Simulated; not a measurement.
## TeIr₂O₂, settings compared

The input file (plane waves):

```yaml
crystal:
  lattice:
    - [0.0, 3.528781, 0.0]
    - [3.528781, 0.0, 0.0]
    - [1.76439, 1.76439, -5.577748]
  atoms:
    - { symbol: Te, position: [0.0, 0.0, 0.0] }
    - { symbol: O, position: [0.25, 0.75, 0.5] }
    - { symbol: O, position: [0.75, 0.25, 0.5] }
    - { symbol: Ir, position: [0.33839, 0.33839, 0.32322] }
    - { symbol: Ir, position: [0.66161, 0.66161, 0.67678] }
  symmetry: { tolerance: 0.0003 }
kpoints:
  mp_grid: { grid: [5, 5, 5], shift: [0, 0, 0] }
magnetization:
  spin_polarized: false
scf:
  occupations: { method: gaussian, width: 0.0161 }
hamiltonian:
  pseudopotentials: { kind: paw }
  xc: pbe
basis:
  ecutwfc: 420
output:
  forces: true
  stress: true
  eigenvalues: true
```

Run with:

```bash
dft run input.yaml --threads 1 --pin off --max-ram 2560MiB --backend cpu --events-out ev --progress --plain --runs-dir out
```

Origin of the cell: a known structure type with other elements, at an estimated volume, so it need not be a known compound.

Output of this run (shortened):

```
SCF iter   1: F=—  HF=-31977.227759 eV  Δρ=1.31e-2  dr2=1.20e-1
SCF iter   2: F=—  HF=-31977.213896 eV  Δρ=6.25e-3  dr2=2.91e-2  defer=21
SCF iter   3: F=—  HF=-31977.209862 eV  Δρ=8.88e-4  dr2=4.51e-4  defer=32
SCF iter   4: F=—  HF=-31977.209832 eV  Δρ=1.20e-4  dr2=7.89e-6  defer=14
SCF iter   5: F=—  HF=-31977.209750 eV  Δρ=2.90e-5  dr2=4.38e-7  defer=14
SCF iter   6: F=-31977.209750 eV  HF=-31977.209750 eV  Δρ=8.45e-6  dr2=5.64e-8
SCF 1 converged in 6 iterations: F = -31977.209750 eV  dr2 = 5.64e-8
SCF converged after 6 iterations
Free energy (F): -31977.209750 eV
Harris-Foulkes:  -31977.209750 eV  (|F-HF|=5.64e-9)
Internal energy: -31977.209177 eV  (E = F + TS)
E sigma→0 (E₀):  -31977.209464 eV
Entropy (-TS):   -0.000574 eV (-0.115 meV/atom)
Fermi energy:    17.466133 eV
--- Per-component energies (eV) ---
  E_band       = -506.964188
  E_kinetic    = 1789.114847
  E_local      = -4512.616410  (includes V_loc(G=0)·N_el)
  E_nonlocal   = -63.976787
  E_hartree    = 2044.653519
  E_xc         = -807.306476
  E_vxc        = -892.104870  (∫ρ·V_xc dr)
  E_paw        = -23426.599703  (= ΣΔE_a)
  E_vpaw       = -916.693617  (= ΣTr[D̂ρ^β])
  E_aug_tail   = 0.004824  (compensation charges beyond the density's cutoff)
  E_ewald      = -7000.482991
  E_smearing   = -0.000574  (= −TS)
  Σ components = -31977.209750   (vs F -31977.209750, Δ=0.00e0)
--- Forces (eV/Å), atoms counted from 1 ---
  atom   1  Te    -0.000000    -0.000000     0.000000
  atom   2  O      0.000000     0.000000    -0.000000
  atom   3  O     -0.000000    -0.000000     0.000000
  atom   4  Ir     0.000000     0.000000     4.660623
  atom   5  Ir    -0.000000    -0.000000    -4.660623
  max |Σ_I F_I| component: 8.88e-16 eV/Å
--- Stress (GPa, compression-positive) ---
       28.654477      -0.000000      -0.000000
       -0.000000      28.654477      -0.000000
       -0.000000      -0.000000      17.622851
  P = ⅓ Tr σ = 24.9773 GPa (249.773 kbar)
```

The same input was run again with these changes:

1. `scf.lower_state_search` default → light
2. `accuracy` default → high
3. `hamiltonian.hubbard` default → { sites: [{ species: Ir, l: d, u_eff: 6.0 }], double_counting: amf }; `crystal.symmetry` { tolerance: 0.0003 } → { detect: false }
4. `scf.mixing` default → { algorithm: anderson, beta: 1.0, ndim: 1, preconditioner: none }; `scf.max_iter` default → 60

```tsv
run	end	SCF iterations	P (GPa)	max force component (eV/Å)	gap on mesh (eV)	moment (μB)	ΔE(σ→0) (meV/atom)
base	converged	6	24.98	4.661	none	–	0
1	converged	6	24.98	4.661	none	–	0.00
2	converged	9	24.98	4.661	none	–	0.00
3	converged	12	27.89	2.250	none	–	–
4	converged	48	24.98	4.660	none	–	0.00
```

Energies are compared only where functional, datasets, charge and starting cell are the same.

Caveats of the base run: no moments, though an odd count or open d shells may carry them; no spin-orbit coupling, though heavy elements are present; the k mesh is coarse if the cell is a metal.

The base run took 1.7 s on 1 thread of Intel(R) Xeon(R) Platinum 8488C (Sapphire Rapids), on a shared host, peak memory 0.42 GiB, from the program's own first density.
